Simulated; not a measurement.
CsGdS$_{2}$ in space group R-3m (No. 166; Cs on 3a, Gd on 3b, S on 6c), the unnamed program at the r²SCAN level (PAW). The conduction-band minimum lies at F, with 3 equivalent valleys. Second derivatives d²E/dk² of the lowest band at one valley (eV·Å²), along Cartesian directions:

```csv
direction,d²E/dk²
[100],12.92
[010],21.19
[001],12.87
[110],9.887
[101],8.578
[011],14.54
```

**Question.** Find the principal effective masses, the density-of-states mass and the conductivity mass.

**Answer.** Off-diagonal terms follow from H_xy = H[110] − (H_xx + H_yy)/2, and m*/mₑ = 7.620 eV·Å² over each eigenvalue: 0.30, 0.47, 1.4. One valley's DOS mass (m₁m₂m₃)^(1/3) = 0.58, conductivity mass 3/(Σ 1/mᵢ) = 0.49 mₑ.

**Question.** What effective density of states Nc follows at 300 K for parabolic valleys?

**Answer.** Nc = 2.509e19 × 3 × (0.58)^(3/2) / 2 (one spin channel) ≈ 1.7e19 cm⁻³.

The workflow started from a Materials Project entry (that database holds measured and hypothetical structures alike); the Crystallography Open Database files this formula in space group No. 166, but the cells were not matched. Its standing as an ambient phase is unchecked. The cell was relaxed with r²SCAN under the symmetry of its start; its stability against distortions is not shown here. Spin order of the final state: ferromagnetic. Of 4 collinear orders compared on coarse meshes, two antiferromagnetic ones came out slightly lower in energy, so this is not the ground state found; the masses and the single spin channel in Nc hold for the ferromagnetic order. Caveat: open 4f shells can settle in a state that is not the lowest. Other orbital occupations within this spin state were not tried. No Hubbard U is applied. Scalar-relativistic: spin–orbit coupling is off unless named, which matters more the heavier the elements.

Potentials: the later of the program's two PAW sets.

Edges and masses are those of Kohn–Sham bands, whose gap is no quasiparticle gap.
